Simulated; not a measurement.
Relaxed candidate structures of Al₂Cu:

A. Fd-3m, origin choice 1 (No. 227), cF24, cubic Laves (MgCu2 type); a = 7.2283 Å, b = 7.2283 Å, c = 7.2283 Å, α = 90.00°, β = 90.00°, γ = 90.00°; Al 16c (0.125, 0.125, 0.125); Cu 8b (0.500, 0.500, 0.500)

B. I4/mcm (No. 140), tI12; a = b = 6.0058 Å, c = 4.7897 Å, α = β = γ = 90.00°; Al 8h (0.159, 0.341, 0.000); Cu 4a (0.000, 0.000, 0.250)

C. P6₄22 (No. 181), hP9; a = b = 4.6407 Å, c = 6.9560 Å, α = β = 90.00°, γ = 120.00°; Cu 3d (0.500, 0.000, 0.500); Al 6j (0.170, 0.340, 0.500)

D. R3m, hexagonal axes (No. 160), hR9; a = b = 10.627 Å, c = 4.511 Å, α = β = 90.00°, γ = 120.00°; Al 9b (0.584, 0.168, 0.099); Al 9b (0.316, 0.158, 0.254); Cu 9b (0.100, 0.550, 0.071)

E. Fm-3m (No. 225), cF12, AFLOW prototype AB2_cF12_225_a_c (C1, as in CaF2); a = b = c = 5.7345 Å, α = β = γ = 90.00°; Cu 4a (0.000, 0.000, 0.000); Al 8c (0.250, 0.250, 0.250)

F. P4₁2₁2 (No. 92), tP12; a = b = 4.8050 Å, c = 8.3110 Å, α = β = γ = 90.00°; Cu 4a (0.268, 0.268, 0.000); Al 8b (0.107, 0.268, 0.292)

### Question
Rank these by energy per atom (lowest first), as r2SCAN (plane waves to 500 eV, PAW, scalar-relativistic) gives it.

### Answer
E (reference, the lowest of the structures calculated here), B (+0.05 eV/atom), C (+0.17 eV/atom), D (+0.34 eV/atom), F (+0.39 eV/atom), A (+0.59 eV/atom)

Each run could gain symmetry but not lose that of its start, so entries can be saddle points. B has the structure of the known equilibrium phase, θ-Al₂Cu, so r2SCAN's static energies place the fluorite-type cell E below the observed phase. E is close to the metastable precipitate θ′. The other cells are hypothetical. Static energies at zero pressure. No spin polarisation in the result.
